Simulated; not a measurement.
SnO2 (rutile, P4_2/mnm) under volume change, the unnamed program at the PBEsol level (PAW), shape and atoms relaxed at each volume.

| V (Å³/atom) | E − E(relaxed) (meV/atom) | P (GPa) | gap on the k-mesh (eV) |
|---|---|---|---|
| 11.081 | 69.9 | 22.47 | 1.97 |
| 11.446 | 29.0 | 13.59 | 1.59 |
| 11.811 | 6.8 | 6.17 | 1.24 |
| 12.177 | 0.0 | 0.00 | 0.92 |
| 12.542 | 5.9 | -5.09 | 0.64 |
| 12.907 | 22.5 | -9.23 | 0.39 |
| 13.273 | 47.4 | -12.50 | 0.20 |

Question: What does a third-order Birch–Murnaghan fit give for V₀, B₀ and B′?

Answer: V₀ = 12.18 Å³/atom, B₀ = 185 GPa, B′ = 5.4.

Question: How does the gap respond to pressure near equilibrium?

Answer: dE_g/d ln V ≈ -9.8 eV, so dE_g/dP = −(dE_g/d ln V)/B₀ ≈ 53 meV/GPa (for the gap sampled on this mesh).

The cell was relaxed with PBEsol under the symmetry of its start. Spin–orbit coupling is left out wherever it is not named.

Potentials: the later of the program's two PAW sets.
